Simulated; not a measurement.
An unnamed-code run. Input:

Unnamed-code input:
```yaml
crystal:
  lattice:
    - [5.3716526818, 0.0, 0.0]
    - [0.0, 5.3716526818, 0.0]
    - [0.0, 0.0, 5.3716526818]
  atoms:
    - { symbol: Al, position: [0.25, 0.5, 0.0] }
    - { symbol: Al, position: [0.75, 0.5, 0.0] }
    - { symbol: Al, position: [0.0, 0.25, 0.5] }
    - { symbol: Al, position: [0.0, 0.75, 0.5] }
    - { symbol: Al, position: [0.5, 0.0, 0.25] }
    - { symbol: Al, position: [0.5, 0.0, 0.75] }
    - { symbol: N, position: [0.5, 0.25, 0.0] }
    - { symbol: N, position: [0.5, 0.75, 0.0] }
    - { symbol: N, position: [0.0, 0.5, 0.25] }
    - { symbol: N, position: [0.0, 0.5, 0.75] }
    - { symbol: N, position: [0.25, 0.0, 0.5] }
    - { symbol: N, position: [0.75, 0.0, 0.5] }
kpoints:
  mp_grid: { grid: [5, 5, 5] }
basis: { xc_grid: 2 }
hamiltonian:
  xc: pbe
  pseudopotentials: { paw: { folder: ./paw }, kind: paw }
scf:
  occupations: { method: gaussian, width: 0.01 }
relax:
  f_tol: 0.01
  max_steps: 60
  cell: { stress_tol: 0.015 }
output: { eigenvalues: true }
```

Output (shortened):

```
Relaxation: its limit of steps is 60 (relax.max_steps)
Pseudopotentials: kind: paw
Pseudopotential: Al, paw, valence charge 3
Pseudopotential: N, paw, valence charge 5
Functional definition: PBE
Crystal: 12 atoms, lattice volume = 154.997 Å³
Basis set: ecut = 420 eV, 2969 PW (Γ), exchange–correlation on 72×72×72 points (8 copies of the dense FFT grid, shifted against one another)
Bands: 36, of which v1, the nominal top of the filled ones, is band 24 counted from 1 (23 counted from 0)
Symmetry: 48 space group operations
Space group: Pm-3n (ITA 223), of the structure as read, at distance tolerance 5.4e-5 Å
k-points: 10 of 125
Initial density: superposition of atomic densities (chi_scale 0.1, normalization cell, long waves kept (reshape's long-wave potential 0.01 eV rms))
Initial wavefunctions: pseudopotential atomic-orbital guess
Eigensolver: davidson
Functional: x = pbe(κ = 0.804, μ = 0.2195149727645171), c = pbe(β = 0.06672455060314922)
SCF iter   1: F=—  HF=-5555.158754 eV  |F-HF|=—  |Δ(HF+E_count)|=         —  Δρ=1.33e-1  dr2=3.64e1  ethr=3.10e-3  ⟨swp⟩=6.3  Hψ=1679  notcnv=0  defer=10
all-band conjugate gradients solve this SCF's bands
preconditioner: auto → Resta (q_TF=auto, 2.244 Å⁻¹)
SCF iter   2: F=—  HF=-5544.750416 eV  |F-HF|=—  |Δ(HF+E_count)|=    1.04e1  Δρ=4.63e-2  dr2=2.16e0  ethr=3.10e-3  ⟨swp⟩=3.9  Hψ=906  notcnv=0  defer=54
SCF iter   3: F=—  HF=-5544.317661 eV  |F-HF|=—  |Δ(HF+E_count)|=   4.33e-1  Δρ=2.34e-2  dr2=7.52e-1  ethr=3.10e-3  ⟨swp⟩=2.0  Hψ=479  notcnv=0  defer=54
SCF iter   4: F=—  HF=-5544.188465 eV  |F-HF|=—  |Δ(HF+E_count)|=   1.29e-1  Δρ=2.48e-3  dr2=1.47e-2  ethr=1.57e-3  ⟨swp⟩=3.0  Hψ=597  notcnv=0  defer=54
SCF iter   5: F=—  HF=-5544.205834 eV  |F-HF|=—  |Δ(HF+E_count)|=   1.74e-2  Δρ=6.58e-4  dr2=7.34e-4  ethr=3.07e-5  ⟨swp⟩=3.0  Hψ=613  notcnv=0  defer=54
SCF iter   6: F=—  HF=-5544.207341 eV  |F-HF|=—  |Δ(HF+E_count)|=   1.51e-3  Δρ=1.10e-4  dr2=1.80e-5  ethr=1.53e-6  ⟨swp⟩=3.0  Hψ=653  notcnv=0  defer=54
SCF iter   7: F=—  HF=-5544.206829 eV  |F-HF|=—  |Δ(HF+E_count)|=   5.12e-4  Δρ=1.24e-5  dr2=2.24e-7  ethr=3.75e-8  ⟨swp⟩=2.0  Hψ=660  notcnv=0  defer=54
SCF iter   8: F=-5544.206832 eV  HF=-5544.206832 eV  |F-HF|=3.70e-8  |Δ(HF+E_count)|=   2.79e-6  Δρ=1.63e-6  dr2=3.48e-9  ethr=2.08e-10  ⟨swp⟩=16.8  Hψ=2261  notcnv=0
SCF 1 converged in 8 iterations: F = -5544.206832 eV  dr2 = 3.48e-9
relax step   1: F+E_penalty+E_count = -5544.20683167 eV  Δ(F+E_penalty+E_count) = +0.000e0 eV  max|allowed force component| = 1.808e-17 eV/Å  Δτ_max = 0.0000 Å  P = -0.003 GPa  Ω = 154.997 Å³  (8 SCF iters, dr2 threshold 1.00e-7 eV, accepted)
Crystal: 12 atoms, lattice volume = 154.997 Å³
Initial density: handed on by an earlier stage of this run
Initial wavefunctions: pseudopotential atomic-orbital guess (no wavefunctions were taken with the density)
iter 1 solved again at ethr=1.60e-7 eV; its pass at ethr=3.10e-3 eV (dr2=7.69e-5 eV) is discarded
SCF iter   1: F=—  HF=-5544.207486 eV  |F-HF|=—  |Δ(HF+E_count)|=         —  Δρ=3.21e-6  dr2=1.15e-8  ethr=1.60e-7  ⟨swp⟩=5.0  Hψ=3051  notcnv=0
preconditioner: auto → Resta (q_TF=auto, 2.244 Å⁻¹)
SCF iter   2: F=—  HF=-5544.206832 eV  |F-HF|=—  |Δ(HF+E_count)|=   6.54e-4  Δρ=2.80e-6  dr2=9.04e-9  ethr=2.40e-11  ⟨swp⟩=3.0  Hψ=797  notcnv=0
SCF iter   3: F=—  HF=-5544.206832 eV  |F-HF|=—  |Δ(HF+E_count)|=   3.67e-9  Δρ=1.50e-6  dr2=2.43e-9  ethr=1.88e-11  ⟨swp⟩=2.3  Hψ=544  notcnv=0
SCF iter   4: F=—  HF=-5544.206832 eV  |F-HF|=—  |Δ(HF+E_count)|=   1.28e-8  Δρ=4.56e-7  dr2=3.58e-10  ethr=5.06e-12  ⟨swp⟩=2.0  Hψ=593  notcnv=0
SCF iter   5: F=—  HF=-5544.206832 eV  |F-HF|=—  |Δ(HF+E_count)|=   1.72e-9  Δρ=3.03e-7  dr2=1.02e-10  ethr=1.00e-12  ⟨swp⟩=2.1  Hψ=557  notcnv=0
SCF iter   6: F=-5544.206832 eV  HF=-5544.206832 eV  |F-HF|=1.82e-12  |Δ(HF+E_count)|=  8.82e-11  Δρ=9.09e-8  dr2=8.14e-12  ethr=1.00e-12  ⟨swp⟩=5.2  Hψ=1655  notcnv=0
SCF 2 converged in 6 iterations: F = -5544.206832 eV  dr2 = 8.14e-12
relax step   2: F+E_penalty+E_count = -5544.20683168 eV  Δ(F+E_penalty+E_count) = -6.827e-9 eV  max|allowed force component| = 2.330e-17 eV/Å  Δτ_max = 0.0000 Å  P = -0.003 GPa  Ω = 154.997 Å³  stress off target by 3.30e-3 GPa  SCF on the basis re-selected at this cell (its energy is not comparable with the rows above)  (6 SCF iters)
basis re-selected at this cell: Δ(F+E_penalty+E_count) = -6.827e-9 eV, ΔP =  0.000 GPa vs the last step
the relaxation is at rest under the 48 symmetry operations that the run kept from its start: a minimum is not shown …
SCF converged after 6 iterations
Free energy (F): -5544.206832 eV
Harris-Foulkes:  -5544.206832 eV  (|F-HF|=1.82e-12)
Internal energy: -5544.206832 eV  (E = F + TS)
E sigma→0 (E₀):  -5544.206832 eV
Fermi energy:    6.392579 eV
--- Per-component energies (eV) ---
  E_band       = -11.991376
  E_kinetic    = 934.540148
  E_local      = -1732.503915  (includes V_loc(G=0)·N_el)
  E_nonlocal   = 266.525575
  E_hartree    = 650.735949
  E_xc         = -591.544105
  E_vxc        = -638.059703  (∫ρ·V_xc dr)
  E_paw        = -3586.560058  (= ΣΔE_a)
  E_vpaw       = -143.970911  (= ΣTr[D̂ρ^β])
  E_aug_tail   = 0.005634  (compensation charges beyond the density's cutoff)
  E_ewald      = -1485.406060
  E_smearing   =  0.000000  (= −TS)
  E_closure    = 0.000000  (closes the sum)
  Σ components = -5544.206832   (vs F -5544.206832, Δ=0.00e0)
  [band-id]    e_kinetic+e_local+e_nonlocal+2·e_hartree+e_vxc+e_vpaw+e_augmentation_tail = -11.991273   (vs E_band -11.991376, Δ=1.03e-4)
--- Forces (eV/Å), atoms counted from 1 ---
  atom   1  Al     0.00000000     0.00000000     0.00000000
  atom   2  Al     0.00000000     0.00000000     0.00000000
  atom   3  Al     0.00000000     0.00000000     0.00000000
  atom   4  Al     0.00000000     0.00000000     0.00000000
  atom   5  Al     0.00000000     0.00000000     0.00000000
  atom   6  Al     0.00000000     0.00000000     0.00000000
  atom   7  N      0.00000000     0.00000000     0.00000000
  atom   8  N      0.00000000     0.00000000     0.00000000
  atom   9  N      0.00000000     0.00000000     0.00000000
  atom  10  N      0.00000000     0.00000000     0.00000000
  atom  11  N      0.00000000     0.00000000     0.00000000
  atom  12  N      0.00000000     0.00000000     0.00000000
  max |Σ_I F_I| component: 3.35e-17 eV/Å
--- Stress (GPa, compression-positive) ---
       -0.003297       0.000000       0.000000
        0.000000      -0.003297       0.000000
        0.000000       0.000000      -0.003297
  P = ⅓ Tr σ = -0.0033 GPa (-0.033 kbar)
  The stress holds the Pulay correction. Without it, at fixed plane waves, as pw.x and ABINIT print it: P = -0.2081 GPa
  The stress includes an estimate of the error left by incomplete SCF convergence (largest component  0.0000 GPa; it does not cover the PAW one-centre terms).
--- Band table (eV; the first three rows and the last of 10) ---
  k-point 0: bands = ["-9.8789", "-8.5801", "-8.5801", "-7.3155", "-7.3155", "-7.3155", "-0.8383", "-0.8383", "-0.0016", "0.4342", "0.4342", "0.4342", "2.6541", "2.6541", "2.6541", "3.4320", "3.4320", "3.4320", "3.8753", "3.8753", "3.8753", "5.0744", "5.0744", "5.0744", "7.7107", "9.8200", "11.3292", "11.3292", "11.3292", "12.3547", "12.3547", "12.3547", "13.2319", "13.3805", "13.3805", "14.2736"]
  k-point 1: bands = ["-9.7728", "-8.7242", "-8.4878", "-7.4840", "-7.3118", "-7.3118", "-0.8343", "-0.7289", "0.1419", "0.4168", "0.4168", "0.8735", "2.4995", "2.4995", "2.7519", "3.1058", "3.7249", "3.7249", "3.7343", "3.7489", "3.7489", "4.3514", "5.0664", "5.0664", "8.2575", "9.5214", "11.5700", "11.5741", "11.5741", "12.0395", "12.5318", "12.5318", "13.0316", "13.4329", "13.8786", "13.8786"]
  k-point 2: bands = ["-9.4792", "-9.0801", "-8.2276", "-7.8547", "-7.3059", "-7.3059", "-0.8196", "-0.7750", "0.3825", "0.3825", "1.2231", "1.6290", "2.4035", "2.4035", "2.4057", "2.8171", "3.0234", "3.3952", "3.4952", "3.4952", "4.1182", "4.1182", "5.0461", "5.0461", "9.2374", "9.3872", "10.8515", "11.6195", "12.0354", "12.0354", "12.8421", "12.8421", "13.4485", "13.4485", "13.7807", "13.8492"]
  k-point 9: bands = ["-8.7797", "-8.5222", "-8.5222", "-8.0718", "-8.0718", "-7.9410", "0.4944", "0.6152", "0.7852", "0.7852", "0.9572", "1.6493", "1.6493", "2.2264", "2.6971", "2.9609", "2.9609", "3.2700", "3.2700", "3.4164", "3.6937", "3.6937", "3.7867", "3.7867", "10.7344", "10.7510", "11.3937", "11.3937", "11.8909", "12.4403", "12.4403", "12.6252", "13.8849", "13.8849", "14.0670", "14.1406"]
  band table: 36 of 36 bands, residual norms ≤ 1.0e-3 eV
--- Relaxed structure (1 steps of the walk, 1 accepted, 1 SCFs on fresh bases) ---
  F+E_penalty+E_count = -5544.20683168 eV   max|allowed force component| = 2.330e-17 eV/Å   (the final SCF, on the basis selected at the relaxed cell)
to start a new deck from the relaxed geometry:
  cell:  # Å, volume = 154.9972 Å³
    - [5.3716526818, 0.0, 0.0]
    - [0.0, 5.3716526818, 0.0]
    - [0.0, 0.0, 5.3716526818]
  atoms:
    - { symbol: Al, position: [0.25000000000000006, 0.5000000000000001, 0.0] }
    - { symbol: Al, position: [0.75, 0.5000000000000001, 0.0] }
    - { symbol: Al, position: [0.0, 0.25000000000000006, 0.5000000000000001] }
    - { symbol: Al, position: [0.0, 0.75, 0.5000000000000001] }
    - { symbol: Al, position: [0.5000000000000001, 0.0, 0.25000000000000006] }
    - { symbol: Al, position: [0.5000000000000001, 0.0, 0.75] }
    - { symbol: N, position: [0.5000000000000001, 0.25000000000000006, 0.0] }
    - { symbol: N, position: [0.5000000000000001, 0.75, 0.0] }
    - { symbol: N, position: [0.0, 0.5000000000000001, 0.25000000000000006] }
    - { symbol: N, position: [0.0, 0.5000000000000001, 0.75] }
    - { symbol: N, position: [0.25000000000000006, 0.0, 0.5000000000000001] }
    - { symbol: N, position: [0.75, 0.0, 0.5000000000000001] }
```

Cost: very roughly 10 core-seconds on shared cores.

The start of the workflow was typed in or built on a structure type; neither database checked (COD, Materials Project) lists it. It is not the phase usual at ambient conditions (wurtzite, space group No. 186). Symmetry was held in the PBE relaxation; its stability against distortions is not shown here.

Potentials: the earlier of the program's two PAW sets.

The unnamed code is a plane-wave DFT program.
